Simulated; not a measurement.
## CaTiF₆: relaxation

input.yaml:

```yaml
crystal:
  lattice:
    - [2.94777, 1.700306, 4.813635]
    - [-2.950974, 1.703304, 4.814536]
    - [-2.946775, -5.109097, 0.002279]
  atoms:
    - { symbol: Ca, position: [0.00778, 0.493348, 0.505488] }
    - { symbol: F, position: [0.465995, 0.723214, 0.231124] }
    - { symbol: F, position: [0.950017, 0.231558, 0.715054] }
    - { symbol: F, position: [0.958527, 0.231245, 0.235358] }
    - { symbol: F, position: [0.534202, 0.279314, 0.766112] }
    - { symbol: F, position: [0.041628, 0.767344, 0.767829] }
    - { symbol: F, position: [0.035766, 0.77061, 0.274987] }
    - { symbol: Ti, position: [0.010209, 0.995935, 0.006127] }
kpoints:
  mp_grid: { grid: [4, 4, 4], shift: [0.0, 0.0, 0.0] }
magnetization:
  spin_polarized: true
scf:
  occupations: { method: fermi_dirac }
  lower_state_search: "off"
hamiltonian:
  pseudopotentials: { kind: paw }
  xc: pbe
  hubbard:
    projectors: all-electron-ortho-atomic
    sites: [{ species: Ti, l: d, u_eff: 5.58 }]
basis:
  ecutwfc: 420
  fft_grid_basis: typed
relax:
  max_steps: 60
output:
  forces: true
  stress: true
  eigenvalues: true
  populations: true
  elf: true
  write_potential: true
  volumetric_format: npy
  dos:
    e_range: [-12, 8]
    de: 0.05
    projected: { site_lists: { Ca: [Ca], F: [F], Ti: [Ti] } }
  write_density: true
  bader: false
checkpoint:
  read: saved_state
```

Run with:

```bash
dft run input.yaml --threads 2 --pin off --max-ram 4096MiB --backend cpu --events-out ev --progress --plain --runs-dir out
```

Origin of the cell: a strained cell with displaced atoms, so it need not be a known compound.

The smearing width isn't typed, so it takes its default of 0.1 eV.

The saved state is a converged single point of the same cell.

Steps:

| step | ΔF (meV/atom) | max force component (eV/Å) | SCF iterations | step was |
| --- | --- | --- | --- | --- |
| 1 | 0.0 | 1.609 | 8 | accepted |
| 2 | -119.7 | 0.791 | 6 | accepted |
| 3 | -136.1 | 0.041 | 6 | accepted |
| 4 | -136.2 | 0.002 | 6 | accepted |
| 5 | -136.2 | 0.002 | 2 | accepted |

The starting structure.

Space group P1 (No. 1); the run's cell has a = 5.895 Å, b = 5.898 Å, c = 5.898 Å, α = 89.99°, β = 119.96°, γ = 60.02°. Shortest distances: F–Ti 1.92 Å, Ca–F 2.22 Å, F–F 2.50 Å.

After:

Space group C2/m (No. 12); the run's cell has a = 5.895 Å, b = 5.898 Å, c = 5.898 Å, α = 89.99°, β = 119.96°, γ = 60.02°. Shortest distances: F–Ti 1.90 Å, Ca–F 2.27 Å, F–F 2.68 Å.

```
CELL_PARAMETERS angstrom
2.94777 1.70031 4.81363
-2.95097 1.70330 4.81454
-2.94678 -5.10910 0.00228
ATOMIC_POSITIONS crystal
Ca 0.00052 0.49907 0.50026
F 0.45554 0.77071 0.22705
F 0.00103 0.22486 0.77141
F 0.00205 0.22736 0.22708
F 0.54550 0.22747 0.77347
F 0.99903 0.77073 0.77348
F 0.99992 0.77330 0.22905
Ti 0.00053 0.99906 0.00027
```

```
Free energy lowered by  : 136.2 meV/atom
Final pressure          : 0.06 GPa
Relaxation steps listed : 5
Gap on the mesh         : 5.03 eV
```

Caveats: spin is on but no moment was typed; the SCF threshold is looser than advised for a stress; the exchange-correlation potential is rough where the density is thin.

Time: 54 s on 2 threads of Arm Neoverse V2, on a shared host, peak memory 0.66 GiB, from a saved density.
